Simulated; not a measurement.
A run. Input:

Input:
```yaml
crystal:
  lattice:
    - [0.0, 2.0858032256, 2.0858032256]
    - [2.0858032256, 0.0, 2.0858032256]
    - [2.0858032256, 2.0858032256, 0.0]
  atoms:
    - { symbol: Ti, position: [0.0, 0.0, 0.0] }
    - { symbol: N, position: [0.5, 0.5, 0.5] }
kpoints:
  mp_grid: { grid: [35, 35, 35] }
hamiltonian:
  xc: lda
  pseudopotentials: { paw: { folder: ./paw }, kind: paw }
scf:
  occupations: { method: fermi_dirac, width: 0.1 }
elastic: { mode: relaxed_ion, stencil: two_point, amplitude: 0.005, f_tol: 0.0005 }
```

Output (shortened):

```
Pseudopotential: Ti, paw, valence charge 12
Pseudopotential: N, paw, valence charge 5
Functional definition: SPW92
Crystal: 2 atoms, lattice volume = 18.149 Å³
Basis set: ecut = 420 eV, 339 PW (Γ)
Bands: 13, of which v1, the nominal top of the filled ones, is band 9 counted from 1 (8 counted from 0)
Symmetry: 48 space group operations
Space group: Fm-3m (ITA 225), of the structure as read, at distance tolerance 2.6e-5 Å
k-points: 1140 of 42875
SCF iter   1: F=—  HF=-2828.499612 eV  |F-HF|=—  |Δ(HF+E_count)|=         —  Δρ=7.88e-2  dr2=1.36e0  ethr=3.10e-3  ⟨swp⟩=4.5  Hψ=69849  notcnv=0
preconditioner: auto → none
SCF iter   2: F=—  HF=-2828.365822 eV  |F-HF|=—  |Δ(HF+E_count)|=   1.34e-1  Δρ=5.62e-2  dr2=7.10e-1  ethr=3.10e-3  ⟨swp⟩=4.8  Hψ=111896  notcnv=0
automatic band count: the SCF goes on with 17 bands, as 13 were too few: the levels above may hold too much charge
SCF iter   3: F=—  HF=-2828.213376 eV  |F-HF|=—  |Δ(HF+E_count)|=   1.52e-1  Δρ=4.89e-3  dr2=1.75e-3  ethr=3.10e-3  ⟨swp⟩=2.0  Hψ=36296  notcnv=0  defer=1297
SCF iter   4: F=—  HF=-2828.213109 eV  |F-HF|=—  |Δ(HF+E_count)|=   2.67e-4  Δρ=9.34e-4  dr2=9.83e-5  ethr=1.03e-5  ⟨swp⟩=2.0  Hψ=33983  notcnv=0  defer=1297
SCF iter   5: F=—  HF=-2828.213091 eV  |F-HF|=—  |Δ(HF+E_count)|=   1.87e-5  Δρ=8.55e-5  dr2=9.97e-7  ethr=5.78e-7  ⟨swp⟩=2.0  Hψ=25277  notcnv=0  defer=1297
SCF iter   6: F=—  HF=-2828.213089 eV  |F-HF|=—  |Δ(HF+E_count)|=   1.35e-6  Δρ=1.19e-5  dr2=1.79e-8  ethr=5.86e-9  ⟨swp⟩=1.5  Hψ=21214  notcnv=0  defer=1297
SCF iter   7: F=—  HF=-2828.213089 eV  |F-HF|=—  |Δ(HF+E_count)|=   1.29e-9  Δρ=1.31e-6  dr2=2.28e-10  ethr=1.05e-10  ⟨swp⟩=1.4  Hψ=19438  notcnv=0  defer=1297
SCF iter   8: F=—  HF=-2828.213089 eV  |F-HF|=—  |Δ(HF+E_count)|=  4.73e-11  Δρ=1.97e-7  dr2=6.17e-12  ethr=1.34e-12  ⟨swp⟩=2.0  Hψ=21342  notcnv=0  defer=1297
SCF iter   9: F=-2828.213089 eV  HF=-2828.213089 eV  |F-HF|=4.55e-13  |Δ(HF+E_count)|=  9.09e-13  Δρ=1.06e-8  dr2=1.43e-14  ethr=1.00e-12  ⟨swp⟩=6.8  Hψ=74784  notcnv=0
SCF 1 converged in 9 iterations: F = -2828.213089 eV  dr2 = 1.43e-14
Crystal: 2 atoms, lattice volume = 18.058 Å³
Bands: 17, of which v1, the nominal top of the filled ones, is band 9 counted from 1 (8 counted from 0)
Symmetry: 16 space group operations
k-points: 3078 of 42875
iter 1 solved again at ethr=2.27e-6 eV; its pass at ethr=3.10e-3 eV (dr2=3.87e-4 eV) is discarded
SCF iter   1: F=—  HF=-2828.212119 eV  |F-HF|=—  |Δ(HF+E_count)|=         —  Δρ=1.67e-3  dr2=4.19e-4  ethr=2.27e-6  ⟨swp⟩=2.1  Hψ=271562  notcnv=0  defer=132
preconditioner: auto → none
SCF iter   2: F=—  HF=-2828.212015 eV  |F-HF|=—  |Δ(HF+E_count)|=   1.03e-4  Δρ=6.64e-4  dr2=7.39e-5  ethr=2.27e-6  ⟨swp⟩=1.0  Hψ=48830  notcnv=0  defer=132
SCF iter   3: F=—  HF=-2828.211998 eV  |F-HF|=—  |Δ(HF+E_count)|=   1.76e-5  Δρ=7.95e-5  dr2=1.25e-6  ethr=4.34e-7  ⟨swp⟩=1.1  Hψ=50515  notcnv=0  defer=132
SCF iter   4: F=—  HF=-2828.211997 eV  |F-HF|=—  |Δ(HF+E_count)|=   7.47e-7  Δρ=1.32e-5  dr2=2.57e-8  ethr=7.36e-9  ⟨swp⟩=1.1  Hψ=49256  notcnv=0  defer=132
SCF iter   5: F=—  HF=-2828.211997 eV  |F-HF|=—  |Δ(HF+E_count)|=   5.08e-9  Δρ=1.49e-6  dr2=1.53e-10  ethr=1.51e-10  ⟨swp⟩=2.4  Hψ=69013  notcnv=0  defer=132
SCF iter   6: F=—  HF=-2828.211997 eV  |F-HF|=—  |Δ(HF+E_count)|=  4.55e-12  Δρ=1.85e-7  dr2=1.73e-12  ethr=8.99e-13 (applied; sched 1.00e-12)  ⟨swp⟩=2.0  Hψ=73634  notcnv=0  defer=244
SCF iter   7: F=-2828.211997 eV  HF=-2828.211997 eV  |F-HF|=4.55e-13  |Δ(HF+E_count)|=  4.55e-13  Δρ=1.21e-8  dr2=1.88e-14  ethr=1.00e-12  ⟨swp⟩=4.0  Hψ=130137  notcnv=0
SCF 2 converged in 7 iterations: F = -2828.211997 eV  dr2 = 1.88e-14
Crystal: 2 atoms, lattice volume = 18.240 Å³
iter 1 solved again at ethr=1.32e-9 eV; its pass at ethr=3.10e-3 eV (dr2=2.25e-7 eV) is discarded
SCF iter   1: F=—  HF=-2828.212226 eV  |F-HF|=—  |Δ(HF+E_count)|=         —  Δρ=1.60e-4  dr2=2.90e-7  ethr=1.32e-9  ⟨swp⟩=2.1  Hψ=269884  notcnv=0  defer=343
preconditioner: auto → none
SCF iter   2: F=—  HF=-2828.212227 eV  |F-HF|=—  |Δ(HF+E_count)|=   1.27e-6  Δρ=7.88e-5  dr2=5.35e-8  ethr=1.32e-9  ⟨swp⟩=1.3  Hψ=53571  notcnv=0  defer=343
SCF iter   3: F=—  HF=-2828.212227 eV  |F-HF|=—  |Δ(HF+E_count)|=   4.24e-7  Δρ=1.02e-5  dr2=9.93e-10  ethr=3.14e-10  ⟨swp⟩=1.0  Hψ=48854  notcnv=0  defer=343
SCF iter   4: F=—  HF=-2828.212227 eV  |F-HF|=—  |Δ(HF+E_count)|=   7.27e-9  Δρ=3.83e-7  dr2=1.33e-11  ethr=5.84e-12  ⟨swp⟩=1.1  Hψ=49213  notcnv=0  defer=343
SCF iter   5: F=—  HF=-2828.212227 eV  |F-HF|=—  |Δ(HF+E_count)|=  9.09e-13  Δρ=1.26e-7  dr2=3.38e-13  ethr=7.83e-14 (applied; sched 1.00e-12)  ⟨swp⟩=2.5  Hψ=66864  notcnv=0  defer=3388
SCF iter   6: F=-2828.212227 eV  HF=-2828.212227 eV  |F-HF|=0.00e0  |Δ(HF+E_count)|=    0.00e0  Δρ=1.03e-8  dr2=4.70e-15  ethr=1.00e-12  ⟨swp⟩=3.0  Hψ=118081  notcnv=0
SCF 3 converged in 6 iterations: F = -2828.212227 eV  dr2 = 4.70e-15
Crystal: 2 atoms, lattice volume = 18.149 Å³
Symmetry: 8 space group operations
k-points: 5832 of 42875
iter 1 solved again at ethr=5.26e-8 eV; its pass at ethr=3.10e-3 eV (dr2=8.93e-6 eV) is discarded
SCF iter   1: F=—  HF=-2828.212842 eV  |F-HF|=—  |Δ(HF+E_count)|=         —  Δρ=2.77e-4  dr2=8.53e-6  ethr=5.26e-8  ⟨swp⟩=2.1  Hψ=537051  notcnv=0  defer=1081
preconditioner: auto → none
SCF iter   2: F=—  HF=-2828.212840 eV  |F-HF|=—  |Δ(HF+E_count)|=   1.94e-6  Δρ=1.13e-4  dr2=8.87e-7  ethr=5.02e-8  ⟨swp⟩=1.8  Hψ=113405  notcnv=0  defer=1081
SCF iter   3: F=—  HF=-2828.212839 eV  |F-HF|=—  |Δ(HF+E_count)|=   4.71e-7  Δρ=1.97e-5  dr2=8.21e-9  ethr=5.22e-9  ⟨swp⟩=2.3  Hψ=117581  notcnv=0  defer=1081
SCF iter   4: F=—  HF=-2828.212839 eV  |F-HF|=—  |Δ(HF+E_count)|=   9.82e-9  Δρ=1.61e-6  dr2=7.13e-11  ethr=4.83e-11  ⟨swp⟩=1.3  Hψ=95802  notcnv=0  defer=1081
SCF iter   5: F=-2828.212839 eV  HF=-2828.212839 eV  |F-HF|=9.09e-13  |Δ(HF+E_count)|=  7.32e-11  Δρ=4.52e-8  dr2=9.45e-14  ethr=1.00e-12  ⟨swp⟩=3.2  Hψ=337001  notcnv=0
SCF 4 converged in 5 iterations: F = -2828.212839 eV  dr2 = 9.45e-14
Crystal: 2 atoms, lattice volume = 18.149 Å³
iter 1 solved again at ethr=3.27e-10 eV; its pass at ethr=3.10e-3 eV (dr2=5.55e-8 eV) is discarded
SCF iter   1: F=—  HF=-2828.212838 eV  |F-HF|=—  |Δ(HF+E_count)|=         —  Δρ=1.13e-4  dr2=5.34e-8  ethr=3.27e-10  ⟨swp⟩=2.0  Hψ=495395  notcnv=0  defer=932
preconditioner: auto → none
SCF iter   2: F=—  HF=-2828.212839 eV  |F-HF|=—  |Δ(HF+E_count)|=   6.88e-7  Δρ=5.67e-5  dr2=1.28e-8  ethr=3.14e-10  ⟨swp⟩=1.0  Hψ=92482  notcnv=0  defer=932
SCF iter   3: F=—  HF=-2828.212839 eV  |F-HF|=—  |Δ(HF+E_count)|=   2.29e-7  Δρ=9.91e-7  dr2=5.89e-12  ethr=7.53e-11  ⟨swp⟩=1.0  Hψ=92482  notcnv=0  defer=932
SCF iter   4: F=—  HF=-2828.212839 eV  |F-HF|=—  |Δ(HF+E_count)|=  6.78e-11  Δρ=2.68e-8  dr2=1.08e-13  ethr=1.00e-12  ⟨swp⟩=4.0  Hψ=258038  notcnv=0
SCF iter   5: F=-2828.212839 eV  HF=-2828.212839 eV  |F-HF|=4.55e-13  |Δ(HF+E_count)|=  4.55e-13  Δρ=6.25e-9  dr2=5.71e-15  ethr=1.00e-12  ⟨swp⟩=3.0  Hψ=223491  notcnv=0
SCF 5 converged in 5 iterations: F = -2828.212839 eV  dr2 = 5.71e-15
SCF converged after 9 iterations
Free energy (F): -2828.213089 eV
Harris-Foulkes:  -2828.213089 eV  (|F-HF|=4.55e-13)
Internal energy: -2828.187244 eV  (E = F + TS)
E sigma→0 (E₀):  -2828.200167 eV
Entropy (-TS):   -0.025845 eV (-12.923 meV/atom)
Fermi energy:    17.659085 eV
--- Per-component energies (eV) ---
  E_band       = -80.260981
  E_kinetic    = 412.912467
  E_local      = -805.368557  (includes V_loc(G=0)·N_el)
  E_nonlocal   = 100.546255
  E_hartree    = 314.973971
  E_xc         = -176.450787
  E_vxc        = -223.264513  (∫ρ·V_xc dr)
  E_paw        = -1112.205545  (= ΣΔE_a)
  E_vpaw       = -195.035444  (= ΣTr[D̂ρ^β])
  E_aug_tail   = 0.000867  (compensation charges beyond the density's cutoff)
  E_ewald      = -1563.001911
  E_core_change = 0.405995  (= ΣΔE_core)
  E_smearing   = -0.025845  (= −TS)
  E_closure    = 0.000000  (closes the sum)
  Σ components = -2828.213089   (vs F -2828.213089, Δ=0.00e0)
  [band-id]    e_kinetic+e_local+e_nonlocal+2·e_hartree+e_vxc+e_vpaw+e_augmentation_tail = -80.260981   (vs E_band -80.260981, Δ=-8.43e-7)
--- Forces (eV/Å), atoms counted from 1 ---
  atom   1  Ti     0.00000000     0.00000000     0.00000000
  atom   2  N      0.00000000     0.00000000     0.00000000
  max |Σ_I F_I| component: 0.0 eV/Å
--- Stress (GPa, compression-positive) ---
        0.169668       0.000000       0.000000
        0.000000       0.169668       0.000000
        0.000000       0.000000       0.169668
  P = ⅓ Tr σ = 0.1697 GPa (1.697 kbar)
--- Band table (eV; the first three rows and the last of 1140) ---
  k-point 0: bands = ["-39.4939", "-15.7410", "-15.7410", "-15.7410", "0.5131", "15.6089", "15.6089", "15.6089", "16.9824", "16.9824", "16.9824", "18.2805", "18.2805", "23.7733", "31.0266", "38.0356", "38.0356"]
  k-point 1: bands = ["-39.4928", "-15.7478", "-15.7415", "-15.7415", "0.5309", "15.4936", "15.5205", "15.5205", "17.0144", "17.0144", "17.0520", "18.3659", "18.3659", "23.8166", "31.0462", "38.0080", "38.0142"]
  k-point 2: bands = ["-39.4898", "-15.7682", "-15.7431", "-15.7431", "0.5841", "15.2002", "15.2931", "15.2931", "17.0928", "17.0928", "17.2120", "18.6015", "18.6015", "23.9426", "31.0992", "37.9348", "37.9472"]
  k-point 1139: bands = ["-39.3237", "-16.2098", "-16.1945", "-16.0193", "2.5020", "11.9849", "12.0390", "12.1936", "18.5551", "18.7681", "20.2749", "21.1777", "21.8615", "30.1371", "30.2304", "31.4342", "34.9975"]
--- Elastic constants: 2 strain directions × 2 members + reference (group order 48) ---
  dense FFT box of the reference and of every strained cell: 20×20×20
  strains applied: 11, 23; error gains: componentwise 1.00 (the most a stress slope's error grows in a printed constant), spectral 1.73 (1 for all six strains …
  C = ∂σ_k/∂η_j (tension-positive GPa; Voigt order 11 22 33 23 13 12):
       690.579    134.537    134.537      0.000      0.000      0.000
       134.537    690.579    134.537      0.000      0.000      0.000
       134.537    134.537    690.579      0.000      0.000      0.000
         0.000      0.000      0.000    178.290      0.000      0.000
         0.000      0.000      0.000      0.000    178.290      0.000
         0.000      0.000      0.000      0.000      0.000    178.290
  reference stress σ⁰ (GPa):     -0.170     -0.170     -0.170      0.000      0.000      0.000
  C* (energy form; C + prestress term) asymmetry max|C*_kj − C*_jk| = 5.684e-14 GPa — a small one proves nothing (zero by symmetry where the batch's group is …
  moduli (Voigt/Reuss/Hill, GPa): K = 319.88/319.88/319.88   G = 218.18/208.16/213.17   E = 523.27   ν = 0.227
  mechanically stable: yes (min eigenvalue of sym C = 178.29 GPa)
  where every solve meets its electron count the energy-path curvature estimates C_jj along a normal strain and C_jj − ¼(σ⁰_aa + σ⁰_bb) along a shear (ab), of …
  strain η (Voigt 11):  stress-route row diagonal C_11 = 690.58 GPa, energy-path curvature d²(F+E_count+ΔE)/dδ²/Ω₀ = 690.47 GPa
         δ    σ_11 (GPa)             F (eV)   n_scf  n_hpsi   n_pw
    -5.000e-3      -3.7234       -2828.2119968       7  735429    365   relax 0 steps, max|allowed force component| 0.0 eV/Å
     5.000e-3       3.1824       -2828.2122273       6  649025    368   relax 0 steps, max|allowed force component| 0.0 eV/Å
  strain η (Voigt 23):  stress-route row diagonal C_44 = 178.29 GPa, energy-path curvature d²(F+E_count+ΔE)/dδ²/Ω₀ = 178.45 GPa
         δ    σ_23 (GPa)             F (eV)   n_scf  n_hpsi   n_pw
    -5.000e-3      -0.8914       -2828.2128392       5  1281450    367   relax 0 steps, max|allowed force component| 0.0 eV/Å
     5.000e-3       0.8915       -2828.2128392       5  1242420    367   relax 0 steps, max|allowed force component| 0.0 eV/Å
```

Cost: about 3 core-minutes (a rough figure) on shared cores.

Symmetry was held in the LDA relaxation. The run is not spin-polarised. As this level gives no gap, shear constants depend on the k-mesh and smearing (Fermi–Dirac, 0.1 eV here).

Potentials: the earlier of the program's two PAW sets. The files were generated under PBE; for other functionals the program regenerates the frozen cores, and for LDA and PBEsol the local potential too.

The program is a plane-wave DFT code.
